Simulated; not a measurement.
```yaml
crystal:
  lattice:
    - [0.0, 5.0635729047, 5.0635729047]
    - [5.0635729047, 0.0, 5.0635729047]
    - [5.0635729047, 5.0635729047, 0.0]
  atoms:
    - { symbol: Bi, position: [0.0, 0.0, 0.0] }
    - { symbol: Fr, position: [0.25, 0.25, 0.25] }
    - { symbol: Fr, position: [0.75, 0.75, 0.75] }
    - { symbol: Fr, position: [0.5, 0.5, 0.5] }
basis:
  ecutwfc: 600
  ecutrho_ratio: 5
kpoints:
  mp_grid: { grid: [6, 6, 6] }
hamiltonian:
  xc: pbesol
scf:
  occupations: { method: gaussian, width: 0.05 }
output:
  forces: true
  stress: true
  eigenvalues: true
```

Question: What does this input ask for?

Answer: It asks for a single-point calculation of Fr3Bi with PBEsol (scalar-relativistic), a cutoff of 600 eV (density cutoff 5 times that), a Γ-centred 6×6×6 mesh and Gaussian smearing of 0.05 eV, without spin polarisation. Forces, stress and eigenvalues are wanted.

Question: How large is the problem?

Answer: 72 valence electrons, 8657 plane waves at Γ, 48 symmetry operations and 16 irreducible k-points; it took 8 SCF iterations in all.

The cell came from substitution into a structure type; no database entry of this phase was matched, which doesn't show that none exists.

Time and hardware: the PBEsol single point behind this (4 atoms in its input) took 21 s on 4 threads (processor not recorded). The program was a development build.
